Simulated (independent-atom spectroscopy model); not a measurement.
## Angle-resolved photoemission from 3.5 nm Pd on Si

Simulated: angle-resolved photoelectron peak ratio of a uniform film on a substrate, with effective attenuation lengths from TPP-2M inelastic mean free paths (nominal band gaps) corrected for elastic scattering by the single-scattering albedo, Dirac-Hartree-Slater cross sections, magic-angle geometry in the dipole approximation. Angles are from the surface normal. Film Pd (10.96 g/cm³) on Si (2.33 g/cm³), photon energy 1486.7 eV, peaks Pd 3d5/2 (film) and Si 2s (substrate).

Attenuation lengths: 1.26 nm for the film peak in the film, 1.43 nm for the substrate peak in the film and 2.75 nm in the substrate.

The ratio is R = R∞·[1 − exp(−d/(L_f cos θ))]/exp(−d/(L_s cos θ)), with L_f and L_s the first two lengths and R∞ = 5.577 the ratio of the bulk signals, which holds the third.

```
emission angle (°)  film/substrate ratio
                 0                  60.6
                10                  63.1
                20                  71.7
                30                  90.6
                40                   133
                45                   175
                50                   249
```
